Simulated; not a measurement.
Input and command of a plane-wave DFT calculation:

```yaml
crystal:
  lattice:
    - [0.0, -3.8493376527, 3.8493376527]
    - [-3.8493376527, 3.8493376527, 0.0]
    - [-3.8493376527, -3.8493376527, -3.8493376527]
  atoms:
    - { symbol: Be, position: [0.6666666667, 0.3333333333, 0.1666666667] }
    - { symbol: Be, position: [0.3333333333, 0.6666666667, 0.8333333333] }
    - { symbol: Ba, position: [0.0, 0.0, 0.5] }
    - { symbol: Ti, position: [0.0, 1.0, 0.0] }
    - { symbol: Ti, position: [0.6666666667, 0.3333333333, 0.6666666667] }
    - { symbol: Ti, position: [0.3333333333, 0.6666666667, 0.3333333333] }
    - { symbol: O, position: [0.1666666667, 0.3333333333, 0.1666666667] }
    - { symbol: O, position: [0.8333333333, 0.6666666667, 0.8333333333] }
    - { symbol: O, position: [0.5, 0.0, 0.5] }
    - { symbol: O, position: [0.1666666667, 0.8333333333, 0.1666666667] }
    - { symbol: O, position: [0.8333333333, 0.1666666667, 0.8333333333] }
    - { symbol: O, position: [0.5, 0.5, 0.5] }
    - { symbol: O, position: [0.6666666667, 0.8333333333, 0.1666666667] }
    - { symbol: O, position: [0.3333333333, 0.1666666667, 0.8333333333] }
    - { symbol: O, position: [1.0, 0.5, 0.5] }
basis:
  ecutwfc: 500
kpoints:
  mp_grid: { grid: [6, 6, 6] }
hamiltonian:
  xc: r2scan
scf:
  occupations: { method: gaussian, width: 0.01 }
output:
  forces: true
  stress: true
  eigenvalues: true
relax:
  adjacent_minimum: "off"
  f_tol: 0.015
  max_steps: 60
  cell: { stress_tol: 0.15 }
```

```bash
dft run input.yaml --threads 2 --pin off --max-ram 5120MiB --backend cpu --events-out ev --progress --plain --runs-dir out
```

Processor: Oxide Virtual Turin-like Processor (Zen 5), 2 threads, on a host shared with other jobs.

Task: Estimate time, memory and problem size.

Result: About 4 min on 2 threads of Oxide Virtual Turin-like Processor (Zen 5) (shared host), peak memory 1.1 GiB. It solves 67 bands at 34 k points (the mesh reduced by symmetry) with about 4599 plane waves (on the last cell), in 103 SCF iterations over 13 ionic steps.
